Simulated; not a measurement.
## How far is this K5RbSr3Br2 from the hull?

All numbers below come from DFT PBE, scalar-relativistic, plane waves, PAW. Settings: cutoff 420 eV, Γ-centred meshes spaced at most about 0.3 Å⁻¹, and about 0.25 Å⁻¹ or finer for metals (2π included), Gaussian smearing. No spin polarisation.

Formation energies are uncorrected and refer to the elements' standard structures at the same level. The references include crystalline Br.

These are static total energies at zero pressure. A magnetic state wasn't ruled out in cells without spin, among them K5RbSr3Br2 P4/mmm. The reference form of Br is held partly by dispersion forces, which this level lacks.

The competitors are the elements and 8 reference phases of this chemical system (from databases or known types: K3Rb, KBr, KSr2Br5, Rb3Sr, RbBr, RbBr3, RbSr2Br5, SrBr2), relaxed at the same level; other known phases may be missing.

The candidate was reached from: Ba3Yb2TeO5 type (P4/mmm).

```cif
data_structure
_symmetry_space_group_name_H-M 'P4/mmm'
_symmetry_Int_Tables_number 123
_cell_length_a 6.4034
_cell_length_b 6.4034
_cell_length_c 17.7547
_cell_angle_alpha 90.000
_cell_angle_beta 90.000
_cell_angle_gamma 90.000
_cell_volume 728.01
loop_
_atom_site_label
_atom_site_type_symbol
_atom_site_symmetry_multiplicity
_atom_site_Wyckoff_symbol
_atom_site_fract_x
_atom_site_fract_y
_atom_site_fract_z
_atom_site_occupancy
K1 K 4 i 0.00000 0.50000 0.19719 1
K2 K 1 c 0.50000 0.50000 0.00000 1
Rb1 Rb 1 d 0.50000 0.50000 0.50000 1
Sr1 Sr 1 a 0.00000 0.00000 0.00000 1
Sr2 Sr 2 g 0.00000 0.00000 0.38526 1
Br1 Br 2 h 0.50000 0.50000 0.18727 1
```

The lowest competing mixture at this composition:

```
phase      space group         source  share of atoms  ΔE_f (eV/atom)
    K                -        element          0.3636         -0.0013
   Sr                -        element          0.2727           0.000
  KBr  Fm-3m (No. 225)            COD          0.1818          -1.769
 RbBr  Fm-3m (No. 225)  textbook type          0.1818          -1.770
```

The lowest database cell of K (-0.0013) lies slightly below the reference, hence the non-zero entry.

Q: What are the hull's energy here, the candidate's formation energy and its margin?

A: The hull lies at -0.644 eV/atom, the weighted sum of the last column. The candidate has -0.377 eV/atom, which is 0.27 eV/atom above it. The candidate matches no cell in the subsets of the Crystallography Open Database and the Materials Project at hand. The margin is far too high for a likely synthesis.
